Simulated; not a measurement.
**Settings compared: HfSiSe**

The command:

```bash
dft run input.yaml --threads 1 --pin off --max-ram 2560MiB --backend cpu --events-out ev --progress --plain --runs-dir out
```

input.yaml:

```yaml
crystal:
  lattice:
    - [3.626485, 0.0, 0.0]
    - [0.0, 3.626485, 0.0]
    - [0.0, 0.0, 7.976259]
  atoms:
    - { symbol: Si, position: [0.0, 0.0, 0.0] }
    - { symbol: Si, position: [0.5, 0.5, 0.0] }
    - { symbol: Hf, position: [0.0, 0.5, 0.275] }
    - { symbol: Hf, position: [0.5, 0.0, 0.725] }
    - { symbol: Se, position: [0.0, 0.5, 0.617] }
    - { symbol: Se, position: [0.5, 0.0, 0.383] }
  symmetry: { tolerance: 0.0003 }
kpoints:
  mp_grid: { grid: [5, 5, 3], shift: [0, 0, 0] }
magnetization:
  spin_polarized: false
scf:
  occupations: { method: methfessel_paxton, width: 0.012 }
hamiltonian:
  pseudopotentials: { kind: paw }
  xc: r2scan
basis:
  ecutwfc: 500
output:
  forces: true
  stress: true
  eigenvalues: true
```

Origin of the cell: a known structure type with other elements, at an estimated volume, so it need not be a known compound.

Output of this run (shortened):

```
SCF iter   1: F=—  HF=-43706.475617 eV  Δρ=7.92e-3  dr2=1.50e-1  dr2_τ=8.16e-2
SCF iter   2: F=—  HF=-43706.587442 eV  S|Δr|=    0.00e0  Δρ=4.23e-3  dr2=1.86e-2  dr2_τ=3.25e-3  defer=35
SCF iter   3: F=—  HF=-43706.586145 eV  S|Δr|=    0.00e0  Δρ=2.94e-3  dr2=6.64e-3  dr2_τ=3.49e-4  defer=23
SCF iter   4: F=—  HF=-43706.588075 eV  S|Δr|=    0.00e0  Δρ=1.29e-3  dr2=1.32e-3  dr2_τ=6.68e-5  defer=23
SCF iter   5: F=—  HF=-43706.588592 eV  S|Δr|=    0.00e0  Δρ=2.29e-4  dr2=5.38e-5  dr2_τ=4.04e-6  defer=23
SCF iter   6: F=—  HF=-43706.588610 eV  S|Δr|=    0.00e0  Δρ=8.99e-5  dr2=8.63e-6  dr2_τ=2.34e-7  defer=23
SCF iter   7: F=—  HF=-43706.588616 eV  S|Δr|=    0.00e0  Δρ=4.42e-5  dr2=2.44e-6  dr2_τ=1.49e-7  defer=23
SCF iter   8: F=—  HF=-43706.588617 eV  S|Δr|=    0.00e0  Δρ=1.45e-5  dr2=1.84e-7  dr2_τ=5.08e-9  defer=23
SCF iter   9: F=-43706.588617 eV  HF=-43706.588617 eV  S|Δr|=    0.00e0  Δρ=2.21e-6  dr2=4.66e-9  dr2_τ=5.99e-10
SCF 1 converged in 9 iterations: F = -43706.588617 eV  dr2 = 4.66e-9
SCF converged after 9 iterations
Stability not checked: this state was not tested for a lower state beside it, because cold or Methfessel-Paxton smearing, or corrected tetrahedra, fill the levels in a way that the test cannot read (fill_not_monotonic; […]
Free energy (F): -43706.588617 eV
Harris-Foulkes:  -43706.588617 eV  (|F-HF|=4.15e-9)
Internal energy: -43706.588251 eV  (E = F + TS)
E sigma→0 (E₀):  -43706.588525 eV
Entropy (-TS):   -0.000366 eV (-0.061 meV/atom)
Fermi energy:    16.853023 eV
--- Per-component energies (eV) ---
  E_band       = -660.193740
  E_kinetic    = 1176.500765
  E_local      = -18106.033139  (includes V_loc(G=0)·N_el)
  E_nonlocal   = -3641.087875
  E_hartree    = 8756.906639
  E_xc         = -872.254406
  E_vxc        = -905.416987  (∫ρ·V_xc dr)
  E_paw        = -18789.749486  (= ΣΔE_a)
  E_vpaw       = 3259.261515  (= ΣTr[D̂ρ^β])
  E_aug_tail   = -0.000411  (compensation charges beyond the density's cutoff)
  E_vtau       = 42.771470  (kinetic-family band-sum trace: ∫τ·v_τ [+ j·A + Jᵃ·Aᵃ] dr)
  E_ewald      = -12227.830976
  E_core_change = -3.039363  (= ΣΔE_core)
  E_smearing   = -0.000366  (= −TS)
  Σ components = -43706.588617   (vs F -43706.588617, Δ=0.00e0)
--- Forces (eV/Å), atoms counted from 1 ---
  atom   1  Si     0.000000     0.000000     0.000000
  atom   2  Si     0.000000     0.000000    -0.000000
  atom   3  Hf     0.000000     0.000000    -2.262064
  atom   4  Hf     0.000000     0.000000     2.262064
  atom   5  Se     0.000000     0.000000     0.117757
  atom   6  Se     0.000000     0.000000    -0.117757
  max |Σ_I F_I| component: 1.39e-17 eV/Å
--- Stress (GPa, compression-positive) ---
        3.409993       0.000000       0.000000
        0.000000       3.409993       0.000000
        0.000000       0.000000       4.852289
  P = ⅓ Tr σ = 3.8908 GPa (38.908 kbar)
```

The same input was run again with these changes:

1. `basis.ecutrho_ratio` default → 9; `scf.algorithm` default → direct_min; `basis.ecutwfc` 500 → "22.0 Ry"
2. `scf.convergence.dr2_threshold` default → 1.0e-06
3. `scf.convergence.dr2_threshold` default → 1.0e-05; `scf.mixing.preconditioner` default → kerker
4. `scf.occupations.method` methfessel_paxton → gaussian; `scf.occupations.width` 0.012 → 0.005

| run | end | SCF iterations | P (GPa) | max force component (eV/Å) | moment (μB) | ΔE(σ→0) (meV/atom) |
| --- | --- | --- | --- | --- | --- | --- |
| base | converged | 9 | 3.89 | 2.262 | – | 0 |
| 1 | converged | 11 | 4.09 | 2.283 | – | 61.55 |
| 2 | converged | 8 | 3.89 | 2.262 | – | 0.00 |
| 3 | converged | 8 | 3.89 | 2.262 | – | 0.00 |
| 4 | converged | 9 | 3.89 | 2.260 | – | 0.02 |

Energies are compared only where functional, datasets, charge and starting cell are the same.

Not properties of the system: run 1 (too coarse or loose: `basis.ecutwfc` = "22.0 Ry").

Caveats of the base run: no moments, though an odd count or open d shells may carry them; no spin-orbit coupling, though heavy elements are present; the k mesh is coarse if the cell is a metal.

Run 1: the cutoff lies below the datasets' advice.
Run 2: the SCF threshold is loose for forces.
Run 3: the SCF threshold is loose for forces.

The base run took 14 s on 1 thread of Arm Neoverse V1 (shared host), peak memory 0.6 GiB, from the program's own first density.
